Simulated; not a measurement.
Input:

Input:
```yaml
crystal:
  lattice:
    - [4.2437152318, 0.0, 0.0]
    - [-2.1218576159, 3.6751651972, 0.0]
    - [0.0, 0.0, 4.2102810885]
  atoms:
    - { symbol: Ca, position: [0.0, 0.0, 0.0] }
    - { symbol: Si, position: [0.6666666667, 0.3333333333, 0.5] }
    - { symbol: Au, position: [0.3333333333, 0.6666666667, 0.5] }
kpoints:
  mp_grid: { grid: [11, 11, 10] }
  band_path:
    path:
      - [[0.0, 0.0, 0.0], [0.5, 0.0, 0.0], [0.3333333333, 0.3333333333, 0.0], [0.0, 0.0, 0.0], [0.0, 0.0, 0.5], [0.5, 0.0, 0.5], [0.3333333333, 0.3333333333, 0.5], [0.0, 0.0, 0.5]]  # Γ-M-K-Γ-A-L-H-A
      - [[0.5, 0.0, 0.5], [0.5, 0.0, 0.0]]  # L-M
      - [[0.3333333333, 0.3333333333, 0.5], [0.3333333333, 0.3333333333, 0.0]]  # H-K
    npoints: 12
hamiltonian:
  xc: r2scan
  pseudopotentials: { kind: paw }
scf:
  n_extra_bands: 8
  convergence: { dr2_threshold: 0.0000000001 }
  occupations: { method: gaussian, width: 0.05 }
checkpoint: { write: metal.run }
output:
  forces: true
  stress: true
  eigenvalues: true
  cutoff_correction: 700 eV
  dos:
    e_range: [-15.0, 12.0]
    de: 0.05
    nscf_kmesh: { grid: [17, 17, 15] }
    projected: { site_lists: { cell: [Au, Ca, Si] } }
```

Output (shortened):

```
Pseudopotential: Ca, paw, valence charge 10
Pseudopotential: Si, paw, valence charge 4
Pseudopotential: Au, paw, valence charge 19
Functional definition: r2SCAN
Crystal: 3 atoms, lattice volume = 65.665 Å³
Basis set: ecut = 500 eV, 1677 PW (Γ), exchange–correlation on 128×128×128 points (64 copies of the dense FFT grid, shifted against one another)
Bands: 25, of which v1, the nominal top of the filled ones, is band 17 counted from 1 (16 counted from 0)
Symmetry: 12 space group operations
Space group: P-6m2 (ITA 187), of the structure as read, at distance tolerance 4.0e-5 Å
k-points: 96 of 1210 (time reversal used)
SCF iter   1: F=—  HF=-15626.341534 eV  |F-HF|=—  |Δ(HF+E_count)|=         —  Δρ=9.64e-3  dr2=9.90e-2  dr2_τ=2.94e-2  ethr=1.77e-3  ⟨swp⟩=7.5  Hψ=13768  notcnv=0  defer=55
preconditioner: auto → Kerker (q_TF=auto, 2.433 Å⁻¹)
SCF iter   2: F=—  HF=-15626.381638 eV  |F-HF|=—  |Δ(HF+E_count)|=   4.01e-2  Δρ=3.74e-3  dr2=1.75e-2  dr2_τ=1.93e-3  ethr=3.00e-4  ⟨swp⟩=2.5  Hψ=4475  notcnv=0  defer=178
SCF iter   3: F=—  HF=-15626.379822 eV  |F-HF|=—  |Δ(HF+E_count)|=   1.82e-3  Δρ=1.83e-3  dr2=4.63e-3  dr2_τ=8.31e-5  ethr=5.29e-5  ⟨swp⟩=2.4  Hψ=3249  notcnv=0  defer=178
SCF iter   4: F=—  HF=-15626.379196 eV  |F-HF|=—  |Δ(HF+E_count)|=   6.26e-4  Δρ=5.46e-4  dr2=3.24e-4  dr2_τ=9.40e-6  ethr=1.40e-5  ⟨swp⟩=3.0  Hψ=4407  notcnv=0  defer=178
SCF iter   5: F=—  HF=-15626.379210 eV  |F-HF|=—  |Δ(HF+E_count)|=   1.44e-5  Δρ=1.51e-4  dr2=1.94e-5  dr2_τ=9.45e-7  ethr=9.81e-7  ⟨swp⟩=2.0  Hψ=2947  notcnv=0  defer=178
SCF iter   6: F=—  HF=-15626.379214 eV  |F-HF|=—  |Δ(HF+E_count)|=   3.39e-6  Δρ=3.75e-5  dr2=2.16e-6  dr2_τ=2.74e-8  ethr=5.88e-8  ⟨swp⟩=2.4  Hψ=3196  notcnv=0  defer=178
SCF iter   7: F=—  HF=-15626.379212 eV  |F-HF|=—  |Δ(HF+E_count)|=   2.02e-6  Δρ=1.28e-5  dr2=1.50e-7  dr2_τ=5.73e-9  ethr=6.56e-9  ⟨swp⟩=2.0  Hψ=3134  notcnv=0  defer=178
SCF iter   8: F=—  HF=-15626.379212 eV  |F-HF|=—  |Δ(HF+E_count)|=   2.33e-8  Δρ=4.30e-6  dr2=1.49e-8  dr2_τ=1.21e-9  ethr=4.55e-10  ⟨swp⟩=2.1  Hψ=3085  notcnv=0  defer=178
SCF iter  10: F=-15626.379212 eV  HF=-15626.379212 eV  |F-HF|=3.64e-12  |Δ(HF+E_count)|=  1.80e-10  Δρ=2.50e-7  dr2=6.39e-11  dr2_τ=3.38e-12  ethr=1.00e-12  ⟨swp⟩=10.4  Hψ=11040  notcnv=0
SCF 1 converged in 10 iterations: F = -15626.379212 eV  dr2 = 6.39e-11
NSCF: frozen V_eff on 111 k-points
NSCF: frozen V_eff on 264 k-points
SCF converged after 10 iterations
Free energy (F): -15626.379212 eV
Harris-Foulkes:  -15626.379212 eV  (|F-HF|=3.64e-12)
Internal energy: -15626.376266 eV  (E = F + TS)
E sigma→0 (E₀):  -15626.377739 eV
Entropy (-TS):   -0.002946 eV (-0.982 meV/atom)
Estimated correction to a cutoff of 700 eV: -0.003211 eV
Fermi energy:    10.627413 eV
--- Per-component energies (eV) ---
  E_band       = -528.394181
  E_kinetic    = 922.664639
  E_local      = -3501.816930  (includes V_loc(G=0)·N_el)
  E_nonlocal   = 158.758567
  E_hartree    = 1422.929722
  E_xc         = -407.857893
  E_vxc        = -553.774261  (∫ρ·V_xc dr)
  E_paw        = -11111.817709  (= ΣΔE_a)
  E_vpaw       = -435.598952  (= ΣTr[D̂ρ^β])
  E_aug_tail   = 0.000685  (compensation charges beyond the density's cutoff)
  E_vtau       = 35.512845  (kinetic-family band-sum trace: ∫τ·v_τ [+ j·A + Jᵃ·Aᵃ] dr)
  E_ewald      = -3108.763926
  E_core_change = -0.473422  (= ΣΔE_core)
  E_smearing   = -0.002946  (= −TS)
  E_closure    = 0.000000  (closes the sum)
  Σ components = -15626.379212   (vs F -15626.379212, Δ=0.00e0)
  [band-id]    e_kinetic+e_local+e_nonlocal+2·e_hartree+e_vxc+e_vpaw+e_augmentation_tail+e_vtau = -528.393962   (vs E_band -528.394181, Δ=2.19e-4)
--- Forces (eV/Å), atoms counted from 1 ---
  atom   1  Ca     0.00000000     0.00000000     0.00000000
  atom   2  Si     0.00000000     0.00000000     0.00000000
  atom   3  Au     0.00000000     0.00000000     0.00000000
  max |Σ_I F_I| component: 3.24e-16 eV/Å
--- Stress (GPa, compression-positive) ---
        0.000585       0.000000       0.000000
        0.000000       0.000585       0.000000
        0.000000       0.000000       0.002870
  P = ⅓ Tr σ = 0.0013 GPa (0.013 kbar)
--- Band table (eV; the first three rows and the last of 96) ---
  k-point 0: bands = ["-98.0042", "-48.8596", "-48.8596", "-48.7118", "-32.0843", "-12.2150", "-12.2150", "-12.1844", "0.2946", "4.3296", "4.3296", "5.2254", "5.6405", "5.6405", "10.1541", "11.7109", "11.7109", "12.1750", "13.7242", "14.9215", "14.9215", …
  k-point 1: bands = ["-98.0042", "-48.8596", "-48.8596", "-48.7118", "-32.0841", "-12.2146", "-12.2146", "-12.1897", "0.3456", "4.3261", "4.3261", "5.2701", "5.6272", "5.6272", "9.6965", "11.7884", "11.7884", "12.3948", "13.9080", "14.7030", "14.7030", …
  k-point 2: bands = ["-98.0042", "-48.8596", "-48.8596", "-48.7120", "-32.0835", "-12.2136", "-12.2136", "-12.2033", "0.4847", "4.3175", "4.3175", "5.4019", "5.5917", "5.5917", "8.7907", "12.0155", "12.0155", "12.7951", "14.2689", "14.3571", "14.3571", …
  k-point 95: bands = ["-98.0042", "-48.8605", "-48.8602", "-48.7122", "-32.0788", "-12.2525", "-12.2414", "-12.2181", "2.2690", "4.6332", "4.9727", "5.0978", "5.2985", "6.4666", "6.7238", "8.2346", "9.7431", "10.7830", "15.4200", "15.5701", "15.8108", …
```

Cost: around 100 core-seconds (rough) on shared cores.

The first step of the workflow began from a Materials Project structure, measured or hypothetical; the Crystallography Open Database copy checked does not list it. With Si and Au taken as one species the cell has the higher symmetry P6/mmm, so it may be an ordered model of a mixed-site phase. Whether it is the stable phase at ambient conditions was not checked. Symmetry was held in the r²SCAN relaxation; its stability against distortions is not shown here. Scalar-relativistic: spin–orbit coupling is off unless named, which matters more the heavier the elements.

Potentials: the later of the program's two PAW sets.

The program is a plane-wave DFT code.
